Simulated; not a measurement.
SiOs:
```
CELL_PARAMETERS angstrom
      4.75781     0.00000     0.00000
      0.00000     4.75781     0.00000
      0.00000     0.00000     4.75781
ATOMIC_POSITIONS crystal
  Si 0.16446 0.33554 0.66446
  Si 0.33554 0.66446 0.16446
  Si 0.66446 0.16446 0.33554
  Si 0.83554 0.83554 0.83554
  Os 0.87641 0.62359 0.37641
  Os 0.62359 0.37641 0.87641
  Os 0.37641 0.87641 0.62359
  Os 0.12359 0.12359 0.12359
```

Relaxed with r²SCAN. Special points in fractions of this cell's reciprocal vectors: Γ (0.000, 0.000, 0.000); X (0.000, 0.500, 0.000); M (0.500, 0.500, 0.000); R (0.500, 0.500, 0.500); X1 (0.500, 0.000, 0.000).

Question: List the band energies nearest the valence-band maximum at these points for DFT-r²SCAN with spin–orbit coupling with PAW potentials.

Answer: In eV from the valence-band maximum; about four levels below and three above (degenerate sets whole), none deeper than 8.9 eV; points with the same levels are listed once.

| k | below | above |
|---|---|---|
| Γ | -0.40 -0.40 -0.40 -0.40 | 1.14 1.14 1.46 1.46 1.46 1.46 |
| X | -0.58 -0.58 -0.23 -0.23 | 0.36 0.36 0.57 0.57 |
| M | -1.10 -1.10 -1.10 -1.10 | 1.12 1.12 1.12 1.12 |
| R | -1.42 -1.42 -1.42 -1.42 -1.42 -1.42 -1.05 -1.05 | 0.83 0.83 0.97 0.97 0.97 0.97 0.97 0.97 |

Space group P2_13. The workflow started from a Materials Project entry (that database holds measured and hypothetical structures alike); the Crystallography Open Database files this formula in space group No. 198, but the cells were not matched. Its standing as an ambient phase is unchecked. The r²SCAN relaxation kept the symmetry of its start; its stability against distortions is not shown here. The run is not spin-polarised.

Potentials: the later of the program's two PAW sets.
